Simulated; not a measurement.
Ge₂Mo (MoSi2 or CaC2 type, I4/mmm) is relaxed with PBEsol in a plane-wave PAW code. What lattice parameters of the conventional cell result?

a = 3.297 Å, c = 8.184 Å.

Give the free coordinates with the occupied sites.

In one choice of origin and axes:

```
atom  site  symmetry       x       y       z
----  ----  --------  ------  ------  ------
Ge      4e       4mm  0.0000  0.0000  0.3379
Mo      2a     4/mmm  0.0000  0.0000  0.0000
```

Is it a metal or does it have a gap at this level?

No gap at this level.

The workflow started from a Materials Project entry (that database holds measured and hypothetical structures alike); the Crystallography Open Database copy checked does not list it. COD files the formula under space group No. 62, so this cell is another polymorph or a model. Whether it is the stable phase at ambient conditions was not checked. The PBEsol relaxation kept the symmetry of its start; of distortions, only those at the zone centre were tested. No spin polarisation was allowed. Scalar-relativistic: spin–orbit coupling is off unless named, which matters more the heavier the elements.

Potentials: the later of the program's two PAW sets.
